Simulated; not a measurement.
Calculated Rb-85 NMR of the central transition for Rb₂MoO₂F₄

Cell: a Materials Project structure (computed, not necessarily an observed phase), atoms as given.

Space group Cmc2_1 (No. 36); a = 6.0732, b = 14.4430, c = 7.1951 Å.

| site | Wyckoff | site symmetry | x | y | z |
| --- | --- | --- | --- | --- | --- |
| Rb1 | 4a | m.. | 0.5000 | 0.7279 | 0.4959 |
| Rb3 | 4a | m.. | 0.5000 | 0.9514 | 0.0077 |
| Mo | 4a | m.. | 0.5000 | 0.6143 | 0.9835 |
| O | 8b | 1 | 0.7756 | 0.8793 | 0.3308 |
| F11 | 4a | m.. | 0.5000 | 0.7501 | 0.0342 |
| F13 | 8b | 1 | 0.2226 | 0.1143 | 0.2045 |
| F17 | 4a | m.. | 0.5000 | 0.5193 | 0.5141 |

One atom of each set is listed; the run and its k-mesh use a cell of 18 atoms with edges of 7.83, 7.83, 7.20 Å.

Computed with an electronic-structure code: DFT, PBE, plane waves and PAW, scalar-relativistic, 420 eV cutoff, Γ-centred 5×5×4 k-points, Fermi–Dirac smearing 0.02 eV.

Rb-85 has I = 5/2 and Q = 276.0 mb (Pyykkö 2018); at 9.4 T its Larmor frequency is ν₀ = 38.8 MHz. Only the quadrupole interaction is simulated: positions count from each site's isotropic chemical shift, and shift anisotropy, dipolar and J coupling are left out.

Simulated pattern of one Rb site (static powder, Gaussian broadening 6 kHz):

```
offset (kHz)  height
       -70.4       1
       -67.5       6
       -64.6      28
       -61.7      60
       -58.9      85
       -56.0     100
       -53.1      95
       -50.3      77
       -47.4      64
       -44.5      57
       -41.6      53
       -38.8      49
       -35.9      47
       -33.0      45
       -30.2      43
       -27.3      42
       -24.4      41
       -21.6      40
       -18.7      39
       -15.8      39
       -12.9      39
       -10.1      38
        -7.2      38
        -4.3      38
        -1.5      36
         1.4      33
         4.3      31
         7.2      32
        10.0      33
        12.9      35
        15.8      37
        18.6      40
        21.5      44
        24.4      52
        27.2      66
        30.1      83
        33.0      76
        35.9      36
        38.7       8
        41.6       1
```

(1) Which |C_Q| and η does the pattern imply?

## Answers

(1) The pattern spans 99.0 kHz before broadening and its centre of gravity is at -17.9 kHz, which fixes P_Q; the places of the horns and steps fix η. That gives P_Q = 10.7 MHz, |C_Q| = 10.7 MHz and η = 0.07, the values that the calculation gives site Rb1 (8 F at 2.99–3.34 Å, 4 O at 3.00–3.17 Å). The other sites have |C_Q| = 7.84 MHz. The sign of C_Q can't be read from the pattern.

The largest force is 1.0 eV/Å, so the atoms aren't at the calculated equilibrium and relaxing them would move these values. Without spin–orbit coupling (the program notes it for Rb) the gradients can shift by some per cent, and by up to a factor of two, as the program warns.

Run time: the run behind this (18 atoms in its input) took 2.2 min of wall time on one thread of Arm Neoverse V1. The command was `dft run input.yaml --threads 1 --pin off --max-ram 2560MiB --backend cpu --events-out ev --progress --plain --runs-dir out`. The host was shared with other jobs. The program was a development build.
